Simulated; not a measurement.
Input:

Input:
```yaml
crystal:
  lattice:
    - [-1.7025796594, 1.7025796594, 5.755258222]
    - [1.7025796594, -1.7025796594, 5.755258222]
    - [1.7025796594, 1.7025796594, -5.755258222]
  atoms:
    - { symbol: Ta, position: [0.7503057348, 0.2503057348, 0.5] }
    - { symbol: Ta, position: [0.0003057348, 0.0003057348, 0.0] }
    - { symbol: As, position: [0.3322942652, 0.8322942652, 0.5] }
    - { symbol: As, position: [0.5822942652, 0.5822942652, 0.0] }
kpoints:
  mp_grid: { grid: [17, 17, 17] }
  band_path:
    path:
      - [[0.0, 0.0, 0.0], [0.0, 0.0, 0.5], [0.25, 0.25, 0.25], [0.0, 0.5, 0.0], [0.0, 0.0, 0.0], [0.5, 0.5, -0.5], [0.2718788889, 0.7281211111, -0.2718788889]]  # Γ-X-P-N-Γ-M-S
      - [[-0.2718788889, 0.2718788889, 0.2718788889], [0.0, 0.0, 0.0]]  # S_0-Γ
      - [[0.0, 0.0, 0.5], [-0.0437577777, 0.0437577777, 0.5]]  # X-R
      - [[0.5, 0.5, -0.0437577777], [0.5, 0.5, -0.5]]  # G-M
    npoints: 12
basis: { xc_grid: 2 }
hamiltonian:
  xc: lda
  pseudopotentials: { paw: { folder: ./paw }, kind: paw }
scf:
  n_extra_bands: 8
  convergence: { dr2_threshold: 0.0000000001 }
  occupations: { method: gaussian, width: 0.05 }
checkpoint: { write: metal.run }
output:
  forces: true
  stress: true
  eigenvalues: true
  cutoff_correction: 700 eV
  dos:
    e_range: [-15.0, 12.0]
    de: 0.05
    nscf_kmesh: { grid: [26, 26, 26] }
    projected: { site_lists: { cell: [As, Ta] } }
```

Output (shortened):

```
basis.fft_grid_basis auto: the FFT boxes are laid along the combinations [[1, 0, 1], [0, 1, 1], [0, 0, 1]] of the cell's own vectors, 3.405, 3.405 and 6.239 Å …
Pseudopotential: Ta, paw, valence charge 13
Pseudopotential: As, paw, valence charge 15
Functional definition: SPW92
Crystal: 4 atoms, lattice volume = 66.733 Å³
Basis set: ecut = 420 eV, 1307 PW (Γ), FFT grids on a1+a3, a2+a3, a3, exchange–correlation on 48×48×90 points (8 copies of the dense FFT grid, shifted against one another)
Bands: 36, of which v1, the nominal top of the filled ones, is band 28 counted from 1 (27 counted from 0)
Symmetry: 8 space group operations
Space group: I41md (ITA 109), of the structure as read, at distance tolerance 4.1e-5 Å
k-points: 405 of 4913 (time reversal used)
SCF iter   1: F=—  HF=-28917.105106 eV  |F-HF|=—  |Δ(HF+E_count)|=         —  Δρ=4.31e-2  dr2=1.41e0  ethr=3.10e-3  ⟨swp⟩=5.5  Hψ=56343  notcnv=0  defer=159
preconditioner: auto → Kerker (q_TF=auto, 2.650 Å⁻¹)
SCF iter   2: F=—  HF=-28916.794092 eV  |F-HF|=—  |Δ(HF+E_count)|=   3.11e-1  Δρ=2.57e-2  dr2=5.18e-1  ethr=2.52e-3  ⟨swp⟩=2.0  Hψ=20298  notcnv=0  defer=739
SCF iter   3: F=—  HF=-28916.626495 eV  |F-HF|=—  |Δ(HF+E_count)|=   1.68e-1  Δρ=4.46e-3  dr2=1.97e-2  ethr=9.25e-4  ⟨swp⟩=2.0  Hψ=26843  notcnv=0  defer=739
SCF iter   4: F=—  HF=-28916.611118 eV  |F-HF|=—  |Δ(HF+E_count)|=   1.54e-2  Δρ=1.90e-3  dr2=2.77e-3  ethr=3.52e-5  ⟨swp⟩=2.0  Hψ=26872  notcnv=0  defer=739
SCF iter   5: F=—  HF=-28916.610710 eV  |F-HF|=—  |Δ(HF+E_count)|=   4.08e-4  Δρ=5.08e-4  dr2=2.15e-4  ethr=4.95e-6  ⟨swp⟩=3.0  Hψ=25504  notcnv=0  defer=739
SCF iter   6: F=—  HF=-28916.610632 eV  |F-HF|=—  |Δ(HF+E_count)|=   7.72e-5  Δρ=8.95e-5  dr2=5.57e-6  ethr=3.85e-7  ⟨swp⟩=2.0  Hψ=23303  notcnv=0  defer=739
SCF iter   7: F=—  HF=-28916.610633 eV  |F-HF|=—  |Δ(HF+E_count)|=   2.99e-7  Δρ=2.10e-5  dr2=2.16e-7  ethr=9.95e-9  ⟨swp⟩=2.0  Hψ=24373  notcnv=0  defer=739
SCF iter   8: F=—  HF=-28916.610632 eV  |F-HF|=—  |Δ(HF+E_count)|=   7.65e-7  Δρ=3.46e-6  dr2=9.45e-9  ethr=3.86e-10  ⟨swp⟩=2.0  Hψ=25077  notcnv=0  defer=739
SCF iter  10: F=-28916.610632 eV  HF=-28916.610632 eV  |F-HF|=2.18e-11  |Δ(HF+E_count)|=  1.78e-10  Δρ=1.67e-7  dr2=2.26e-11  ethr=1.00e-12  ⟨swp⟩=9.5  Hψ=62347  notcnv=0
SCF 1 converged in 10 iterations: F = -28916.610632 eV  dr2 = 2.26e-11
NSCF: frozen V_eff on 112 k-points
NSCF: frozen V_eff on 1330 k-points
SCF converged after 10 iterations
Free energy (F): -28916.610632 eV
Harris-Foulkes:  -28916.610632 eV  (|F-HF|=2.18e-11)
Internal energy: -28916.610236 eV  (E = F + TS)
E sigma→0 (E₀):  -28916.610434 eV
Entropy (-TS):   -0.000396 eV (-0.099 meV/atom)
Estimated correction to a cutoff of 700 eV: -0.003085 eV
Fermi energy:    17.121608 eV
--- Per-component energies (eV) ---
  E_band       = -550.320730
  E_kinetic    = 992.551308
  E_local      = -4467.521119  (includes V_loc(G=0)·N_el)
  E_nonlocal   = -790.068098
  E_hartree    = 2395.664957
  E_xc         = -782.505202
  E_vxc        = -622.791998  (∫ρ·V_xc dr)
  E_paw        = -19981.459076  (= ΣΔE_a)
  E_vpaw       = -453.820824  (= ΣTr[D̂ρ^β])
  E_aug_tail   = 0.000190  (compensation charges beyond the density's cutoff)
  E_ewald      = -6287.941649
  E_core_change = 4.668452  (= ΣΔE_core)
  E_smearing   = -0.000396  (= −TS)
  E_closure    =  0.000000  (closes the sum)
  Σ components = -28916.610632   (vs F -28916.610632, Δ=0.00e0)
  [band-id]    e_kinetic+e_local+e_nonlocal+2·e_hartree+e_vxc+e_vpaw+e_augmentation_tail = -550.320626   (vs E_band -550.320730, Δ=1.04e-4)
--- Forces (eV/Å), atoms counted from 1 ---
  atom   1  Ta     0.00000000     0.00000000     0.00003248
  atom   2  Ta     0.00000000     0.00000000     0.00003248
  atom   3  As     0.00000000     0.00000000    -0.00003369
  atom   4  As     0.00000000     0.00000000    -0.00003369
  max |Σ_I F_I| component: 2.44e-6 eV/Å
--- Stress (GPa, compression-positive) ---
        0.000177       0.000000       0.000000
        0.000000       0.000177       0.000000
        0.000000       0.000000       0.000069
  P = ⅓ Tr σ = 0.0001 GPa (0.001 kbar)
--- Band table (eV; the first three rows and the last of 405) ---
  k-point 0: bands = ["-51.0555", "-51.0424", "-18.7476", "-18.7476", "-18.7142", "-18.7128", "-18.7003", "-18.6982", "-18.6959", "-18.6954", "-18.6954", "-18.6842", "-17.6797", "-17.5898", "-17.5898", "-17.4494", "-17.4494", "-17.3804", "2.8364", "5.5057", …
  k-point 1: bands = ["-51.0550", "-51.0421", "-18.7491", "-18.7486", "-18.7135", "-18.7115", "-18.7040", "-18.7018", "-18.6958", "-18.6953", "-18.6906", "-18.6841", "-17.6761", "-17.5955", "-17.5944", "-17.4560", "-17.4522", "-17.3799", "2.9345", "5.5437", …
  k-point 2: bands = ["-51.0537", "-51.0415", "-18.7532", "-18.7494", "-18.7145", "-18.7104", "-18.7085", "-18.7063", "-18.6950", "-18.6942", "-18.6864", "-18.6837", "-17.6664", "-17.6103", "-17.6075", "-17.4740", "-17.4607", "-17.3791", "3.2186", "5.6420", …
  k-point 404: bands = ["-51.0488", "-51.0487", "-18.7547", "-18.7546", "-18.7097", "-18.7091", "-18.7016", "-18.6998", "-18.6946", "-18.6937", "-18.6868", "-18.6863", "-17.6149", "-17.6040", "-17.5305", "-17.5298", "-17.4400", "-17.4330", "3.9348", "3.9441", …
```

Cost: roughly 5 core-minutes on shared cores.

Space group I4_1md. The cell was relaxed with LDA under the symmetry of its start. The run is not spin-polarised. A small band overlap can be real or an error of a semilocal functional. Scalar-relativistic: spin–orbit coupling is off unless named, which matters more the heavier the elements.

Potentials: the earlier of the program's two PAW sets. The files were generated under PBE; for other functionals the program regenerates the frozen cores, and for LDA and PBEsol the local potential too.

The program is a plane-wave DFT code.
